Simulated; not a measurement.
B2Ir (MoSi2 or CaC2 type, I4/mmm) under volume change, DFT-PBEsol with PAW potentials, shape and atoms relaxed at each volume.

| V (Å³/atom) | E − E(relaxed) (meV/atom) | P (GPa) |
|---|---|---|
| 8.022 | [?] | [?] |
| 8.286 | [?] | [?] |
| 8.551 | 8.5 | 10.60 |
| 8.815 | 0.0 | 0.00 |
| 9.080 | 7.6 | -8.99 |
| 9.344 | 28.8 | -16.34 |
| 9.609 | 60.9 | -22.56 |

Problem. Some entries are withheld; supply them.

Solution. 
- 8.286, E − E(relaxed) (meV/atom): 36.1
- 8.286, P (GPa): 23.16
- 8.022, E − E(relaxed) (meV/atom): 86.2
- 8.022, P (GPa): 37.97

Problem. What does a third-order Birch–Murnaghan fit give for V₀, B₀ and B′?

Solution. V₀ = 8.82 Å³/atom, B₀ = 322 GPa, B′ = 4.8.

The cell is a constructed one: a structure type filled with these elements; neither database checked (COD, Materials Project) lists it. Its standing as an ambient phase is unchecked. The cell was relaxed with PBEsol under the symmetry of its start; whether a distortion lowers the energy is not shown. No spin polarisation was allowed. Scalar-relativistic: spin–orbit coupling is off unless named, which matters more the heavier the elements.

Potentials: the earlier of the program's two PAW sets. The files were generated under PBE; for other functionals the program regenerates the frozen cores, and for LDA and PBEsol the local potential too.
